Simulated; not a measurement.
One crystal and one scan (energy against volume) at two levels, PBEsol (plane waves to 420 eV, PAW, scalar-relativistic) and r2SCAN (plane waves to 500 eV, PAW, scalar-relativistic), each from its own relaxed cell and on its own mesh. The cell shown is that of PBEsol.

TiO$_{2}$ (anatase)

```yaml
crystal:
  lattice:
    - [-1.88485, 1.88485, 4.77607]
    - [1.88485, -1.88485, 4.77607]
    - [1.88485, 1.88485, -4.77607]
  atoms:
    - { symbol: Ti, position: [0.75000, 0.25000, 0.50000] }
    - { symbol: Ti, position: [0.00000, 0.00000, 0.00000] }
    - { symbol: O, position: [0.95752, 0.45752, 0.50000] }
    - { symbol: O, position: [0.79248, 0.79248, 0.00000] }
    - { symbol: O, position: [0.54248, 0.04248, 0.50000] }
    - { symbol: O, position: [0.20752, 0.20752, 0.00000] }
```

Equation-of-state scan: isotropic scaling of the cell above, V₀ being its volume. The atoms relax within the cell's symmetry.

E stands for the smeared free energy. The relaxation of TiO2 began in C2/c and ended in this group. TiO2 is run without spin polarisation. TiO2 was relaxed with its symmetry unable to fall. With the shape held, the modulus is that of even scaling; a crystal free to change shape is softer. Percentages come from the unrounded values.

Results of PBEsol:

- Lattice constant a (Å) = 3.770
- Lattice constant c (Å) = 9.552
- Relaxed volume (Å³/atom) = 11.31
- Bulk modulus at fixed cell shape B₀ (third-order Birch-Murnaghan fit) (GPa) = 201.7

Task: Estimate the r2SCAN values.

Result: 
```csv
quantity,r2SCAN,PBEsol − r2SCAN
Lattice constant a (Å),3.778,-0.008 (-0.2 %)
Lattice constant c (Å),9.584,-0.032 (-0.3 %)
Relaxed volume (Å³/atom),11.40,-0.09 (-0.8 %)
Bulk modulus at fixed cell shape B₀ (third-order Birch-Murnaghan fit) (GPa),206.4,-4.7 (-2.3 %)
```

PBEsol gives the lower value for: lattice constant a; lattice constant c; relaxed volume; bulk modulus at fixed cell shape B₀.

(Under strain, the slope of the energy per volume gives the stress and its curvature an elastic modulus.)
